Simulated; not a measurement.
SnS2:
```
CELL_PARAMETERS angstrom
      3.67377     0.00000     0.00000
     -1.83688     3.18157     0.00000
      0.00000     0.00000     6.27465
ATOMIC_POSITIONS crystal
  Sn 0.00000 0.00000 0.00000
  S  0.33333 0.66667 0.23301
  S  0.66667 0.33333 0.76699
```

This is the r²SCAN-relaxed structure. x, y and z are the axes in which the lattice vectors are written.

Task: All from plane-wave PAW r²SCAN, unless another level is named. Predict the band gap.

Result: 1.89 eV (indirect).

Task: What about the formation energy from the elements (no fitted shifts)?

Result: -0.49 eV/atom.

Task: And the smallest direct gap on the standard path?

Result: 2.21 eV.

Task: What about the conduction-band minimum?

Result: off the standard path, at k = (0.000, 0.479, 0.336).

Space group P-3m1 (CdI2 type). The cell was relaxed with r²SCAN under the symmetry of its start. A crystal of weakly bound layers computed without a dispersion correction: the cell and the soft elastic constants depend strongly on that. The references are the lowest solids computed at this level, not always the standard phases. Scalar-relativistic: spin–orbit coupling is off unless named, which matters more the heavier the elements.

Potentials: the earlier of the program's two PAW sets.
